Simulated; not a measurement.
**The Be–Ga–N system**

Theory: DFT PBE, scalar-relativistic, plane waves, PAW. All cells share a 420 eV cutoff and Γ-centred k meshes spaced at most about 0.3 Å⁻¹ (about 0.25 or finer for metals, 2π included). Spin is collinear in cells that carry moments; the others ran without spin or lost their moments.

Formation energies are uncorrected and refer to the elements' standard structures at the same level (N₂ as a molecule).

These are static total energies at zero pressure. Weakly bound directions are ill-defined at this level, which has no dispersion term (Be2N R-3m, Be4N3 P6/mmm). Kohn–Sham gaps at this level usually fall short of measured ones. In Be3N Pmmm, Be2N R-3m, Ga2N C222, Ga3N4 P-43m, BeGa4N3 Pm-3m an odd number of electrons in the primitive cell allows no gap without spin; a larger cell or a magnetic state could open one. A magnetic state wasn't ruled out in cells without spin, among them Ga3N4 P-43m. The magnetic state reached may not be the lowest.

Database cells and invented structures were relaxed alike (other known phases may be missing); the table has the lowest at each composition (cells that fell apart into unbonded atoms are left out). The lowest database cell of Ga (-0.001) lies slightly below the reference, and the hull starts from that value.

```csv
phase,lowest structure,reached from,V (Å³/atom),ΔE_f (eV/atom),above hull (eV/atom),gap on mesh (eV),sum of site moments (μB/atom)
Be3Ga2,Pm-3m (No. 221),random cell,15.7,0.820,0.821,0.00,-
Be6N,P6/mmm (No. 191),LiC6 type (P6/mmm),10.2,1.190,1.566,0.00,-
Ga4N,P4/mmm (No. 123),ordered vacancies on the anion sites of antifluorite,16.9,0.452,0.630,0.00,-
Be3N,Pmmm (No. 47),"6-connected net, bridging atoms on its edges",9.8,0.169,0.827,0.00,-
Be2N,R-3m (No. 166),"close-packed metal layers stacked AB, repeated with a shift to C",8.3,-0.390,0.487,0.00,-
Ga2N,C222 (No. 21),"4-connected net, two elements spread over the vertices, changed on relaxing",14.0,0.035,0.330,0.00,-
Be3N2,Ia-3 (No. 206),a Materials Project cell,6.8,-1.053,0.000,3.33,-
Be4N3,P6/mmm (No. 191),random cell,15.2,1.158,2.161,0.00,0.15
GaN,P6_3mc (No. 186),a cell as deposited in COD,11.8,-0.443,0.000,1.71,-
Ga3N4,P-43m (No. 215),Sn3As4 type (P-43m),13.6,0.517,0.897,0.00,-
BeGaN,Pmn2_1 (No. 31),"a relaxed cell, shaken at random and relaxed again",12.3,-0.538,0.146,0.00,-
BeGa4N3,Pm-3m (No. 221),Mg3CuO4 type (Pm-3m),11.2,0.550,1.028,0.00,-
```

On the hull of the phases computed: Be3N2, GaN. The deepest is Be3N2 at -1.053 eV/atom.

BeGaN in this cell would release 146 meV/atom by parting into 22.2 % Ga + 55.6 % Be3N2 + 22.2 % GaN (shares of atoms). Ga2N in this cell would release 0.33 eV/atom by parting into 33.3 % Ga + 66.7 % GaN (shares of atoms). Be2N in this cell would release 0.49 eV/atom by parting into 16.7 % Be + 83.3 % Be3N2 (shares of atoms). Some structure types and database cells were kept out of the candidates from the start, so a known form may be missing.
